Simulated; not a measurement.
Given:

ZrO₂:
```
CELL_PARAMETERS angstrom
      5.12756     0.00000     0.00000
      0.00000     5.21156     0.00000
     -0.88319     0.00000     5.22143
ATOMIC_POSITIONS crystal
  Zr 0.72285 0.95672 0.79050
  Zr 0.27715 0.04328 0.20950
  Zr 0.27715 0.45672 0.70950
  Zr 0.72285 0.54328 0.29050
  O  0.07005 0.16344 0.84128
  O  0.92995 0.83656 0.15872
  O  0.92995 0.66344 0.65872
  O  0.07005 0.33656 0.34128
  O  0.55137 0.25772 0.02052
  O  0.44863 0.74228 0.97948
  O  0.44863 0.75772 0.47948
  O  0.55137 0.24228 0.52052
```

This is the PBEsol-relaxed structure.

**Question.** All from PBEsol in a plane-wave PAW code, unless another level is named. Give the formation energy from the elements (no fitted shifts).

**Answer.** -3.47 eV/atom.

**Question.** And the hole effective mass with spin–orbit coupling?

**Answer.** 1.9, 2.1, 17 mₑ (principal values).

**Question.** What about the weight of the valence-edge state by species (Voronoi cells)?

**Answer.** O 98 %.

**Question.** And the weight of the conduction-edge state by species (Voronoi cells)?

**Answer.** Zr 62 %, O 38 %.

Space group P2_1/c. The cell was relaxed with PBEsol under the symmetry of its start. The run is not spin-polarised. The references are the lowest solids computed at this level, not always the standard phases (solids in place of the gases). Scalar-relativistic: spin–orbit coupling is off unless named, which matters more the heavier the elements.

Potentials: the earlier of the program's two PAW sets. The files were generated under PBE; for other functionals the program regenerates the frozen cores, and for LDA and PBEsol the local potential too.

Edges and masses are those of Kohn–Sham bands, whose gap is no quasiparticle gap.
